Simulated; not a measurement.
ScTi3N (anti-perovskite, space group No. 221) under volume change, plane-wave PAW PBE, scaled uniformly.

```csv
V (Å³/atom),E − E(relaxed) (meV/atom),P (GPa)
13.942,61.0,15.28
14.402,25.7,9.43
14.861,(withheld),(withheld)
15.321,0.0,0.00
15.781,5.6,-3.78
16.240,(withheld),(withheld)
16.700,45.5,-9.87
```

Problem. What belongs in the gaps?

Solution. 
- 16.240, E − E(relaxed) (meV/atom): 21.2
- 16.240, P (GPa): -7.04
- 14.861, E − E(relaxed) (meV/atom): 6.1
- 14.861, P (GPa): 4.37

Problem. What does a third-order Birch–Murnaghan fit give for V₀, B₀ and B′?

Solution. V₀ = 15.32 Å³/atom, B₀ = 135 GPa, B′ = 3.8.

Space group Pm-3m (anti-perovskite). The start of the workflow was typed in or built on a structure type; neither database checked (COD, Materials Project) lists it. Its standing as an ambient phase is unchecked. Symmetry was held in the PBE relaxation; whether a distortion lowers the energy is not shown. The workflow began spin-polarised and lost its moments.

Potentials: the earlier of the program's two PAW sets.
